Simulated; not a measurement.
The relaxed structure here is a generated cell of InP: the first start was made by placing the elements on the sites of a structure type, and the end was not matched to a known phase here, so it may be hypothetical. Known forms of InP include space group No. 216.

One stationary structure of InP. These are r2SCAN (plane waves to 500 eV, PAW, scalar-relativistic) values and carry that method's errors.

```xyz
8
Lattice="3.8863 0.0000 0.0000 -1.9431 3.3656 0.0000 0.0000 0.0000 12.7880" Properties=species:S:1:pos:R:3 pbc="T T T"
In     0.0000     2.2437     1.5785
In     1.9431     1.1219     7.9725
In     1.9431     1.1219    11.2096
In     0.0000     2.2437     4.8155
P      0.0000     0.0000     0.0000
P      0.0000     0.0000     6.3940
P      0.0000     2.2437     9.5910
P      1.9431     1.1219     3.1970
```

Question: Determine the symmetry and give the standard cell with its independent sites.

Answer: Space group P6₃/mmc (No. 194); a = b = 3.886 Å, c = 12.788 Å, α = β = 90.00°, γ = 120.00°

```csv
atom,site,symmetry,x,y,z
In,4f,3m.,0.3333,0.6667,0.1234
P,2a,-3m.,0.0000,0.0000,0.0000
P,2d,-6m2,0.6667,0.3333,0.2500
```

This is the AFLOW prototype AB_hP8_194_ad_f (B_i, as in TiAs).

Question: Give the shortest distances between elements (the closest pairs, up to four, under 3.6 Å).

Answer: In–P 2.74 Å; In–In 3.24 Å.

The volume per atom comes out as 20.91 Å³, the band gap is no gap (metallic) and the density of states at the Fermi level is about 0.29 states/eV/atom (0.05 eV Fermi–Dirac broadening, 14×14×4 k-mesh).

No spin polarisation in the result.

The run could not lose the symmetry of its start, so the end can be a saddle point.
